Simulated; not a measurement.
input.yaml

```yaml
crystal:
  lattice:
    - [-2.0102099422, 2.0102099422, 8.1643290432]
    - [2.0102099422, -2.0102099422, 8.1643290432]
    - [2.0102099422, 2.0102099422, -8.1643290432]
  atoms:
    - { symbol: S, position: [0.0, 0.0, 0.0] }
    - { symbol: Br, position: [0.75, 0.25, 0.5] }
    - { symbol: Br, position: [0.25, 0.75, 0.5] }
    - { symbol: Br, position: [0.5, 0.5, 0.0] }
basis:
  ecutwfc: 420
kpoints:
  mp_grid: { grid: [16, 16, 16] }
hamiltonian:
  xc: pbesol
scf:
  occupations: { method: gaussian, width: 0.1 }
output:
  forces: true
  stress: true
  eigenvalues: true
  populations: true
```

Command:
```bash
dft run input.yaml --threads 1 --pin off --max-ram 1331MiB --backend cpu --events-out ev --progress --plain --runs-dir out
```

The calculation used DFT PBEsol, scalar-relativistic, plane waves, PAW.

From the run's log, abridged (final results; tables in files aren't shown):

```
the search or the solves at the SCF's close seem to have found levels that the self-consistency loop had missed (the run counts 1). By its estimate they hold under 1e-12 electrons; where the run keeps them, the occupations were computed again with them
SCF 1 converged in 6 iterations: F = -9092.540086 eV  dr2 = 6.79e-8
SCF converged after 6 iterations
Free energy (F): -9092.540086 eV
Harris-Foulkes:  -9092.540086 eV  (|F-HF|=5.49e-8)
Internal energy: -9092.524848 eV  (E = F + TS)
E sigma→0 (E₀):  -9092.532467 eV
Entropy (-TS):   -0.015238 eV (-3.809 meV/atom)
Fermi energy:    1.845745 eV
--- Per-component energies (eV) ---
  E_band       = -108.380225
  E_kinetic    = 491.618713
  E_local      = -891.264686  (includes V_loc(G=0)·N_el)
  E_nonlocal   = 240.243620
  E_hartree    = 239.292943
  E_xc         = -870.707275
  E_vxc        = -386.346021  (∫ρ·V_xc dr)
  E_paw        = -7193.782173  (= ΣΔE_a)
  E_vpaw       = -41.215716  (= ΣTr[D̂ρ^β])
  E_aug_tail   = 0.000002  (compensation charges beyond the density's cutoff)
  E_ewald      = -1108.264753
  E_core_change = 0.338760  (= ΣΔE_core)
  E_smearing   = -0.015238  (= −TS)
--- Forces (eV/Å), atoms counted from 1 ---
  atom   1  S      0.00000000     0.00000000     0.00000000
  atom   2  Br     0.00000000     0.00000000     0.00000000
  atom   3  Br     0.00000000     0.00000000     0.00000000
  atom   4  Br     0.00000000     0.00000000     0.00000000
--- Stress (GPa, compression-positive) ---
       -6.512440       0.000000       0.000000
        0.000000      -6.512440       0.000000
        0.000000       0.000000      -0.324336
  P = ⅓ Tr σ = -4.4497 GPa (-44.497 kbar)
--- Band table (eV; the first three rows and the last of 349) ---
  k-point 0: bands = ["-14.3006", "-13.3728", "-11.2212", "-8.7107", "-2.4997", "-2.4997", "-1.9226", "-1.7530", "-1.7530", "-0.6781", "1.3355", "2.1251", "2.7593", "2.7593", "3.4498", "3.4498", "6.8634", "7.3016"]
  k-point 1: bands = ["-14.2547", "-13.3435", "-11.2989", "-8.7801", "-2.5735", "-2.3038", "-1.8726", "-1.8259", "-1.5614", "-0.6418", "1.2724", "2.0682", "2.3318", "2.7922", "3.0500", "3.4788", "6.9548", "7.5064"]
  k-point 2: bands = ["-14.1202", "-13.2604", "-11.5071", "-8.9549", "-2.7729", "-2.0224", "-1.7447", "-1.7254", "-1.0301", "-0.5378", "1.1003", "1.3018", "1.9162", "2.0953", "2.8874", "3.5639", "7.1975", "8.0977"]
  k-point 348: bands = ["-14.2993", "-13.3748", "-11.2212", "-8.7111", "-2.5025", "-2.5025", "-1.7490", "-1.7490", "-1.6119", "-1.1000", "1.3377", "2.1149", "2.7601", "2.7601", "3.4488", "3.4488", "7.2613", "7.5506"]
--- Löwdin populations: 4 sites ---
  site symbol q [e]
     0      S      6.1242
     1     Br      6.9522
     2     Br      6.9522
     3     Br      6.8662
  spilling = 0.003900 (of n_electrons = 27.000000)
```

Self-consistency was reached.

The cell holds layers, and where no dispersion correction was added their binding is poorly described. Spin polarisation was left out, and a magnetic state may lie lower.

Timing: the PBEsol single point behind this (4 atoms in its input) needed 26 s (wall time) on one thread (processor not recorded). The program was a development build.
